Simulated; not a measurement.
TeO₂ in space group P2_12_12_1 (No. 19; Te on 4a, O on 4a, O on 4a) at seven volumes, DFT-r²SCAN with PAW potentials, shape and atoms relaxed at each. One row is withheld.

| V (Å³/atom) | P (GPa) |
|---|---|
| 14.420 | 3.51 |
| 14.895 | 2.09 |
| 15.370 | 0.93 |
| 15.846 | 0.01 |
| 16.321 | -0.74 |
| 16.796 | ? |
| 17.272 | -1.67 |

Problem. Fit the shown pressures and predict the withheld one.

Solution. Third-order Birch–Murnaghan: P = (3/2)B₀(x^(7/2) − x^(5/2))[1 + (3/4)(B′ − 4)(x − 1)] with x = (V₀/V)^(2/3). Least squares on the six rows gives V₀ = 15.850 Å³/atom, B₀ = 26.77 GPa, B′ = 7.12. At V = 16.796, x = 0.9621 and P = -1.26 GPa. The run itself gave -1.29 GPa.

The first step of the workflow began from a Materials Project structure, measured or hypothetical; the Crystallography Open Database files this formula in space group No. 19, but the cells were not matched. Its standing as an ambient phase is unchecked. Symmetry was held in the r²SCAN relaxation; its stability against distortions is not shown here. Spin–orbit coupling is left out wherever it is not named.

Potentials: the later of the program's two PAW sets.
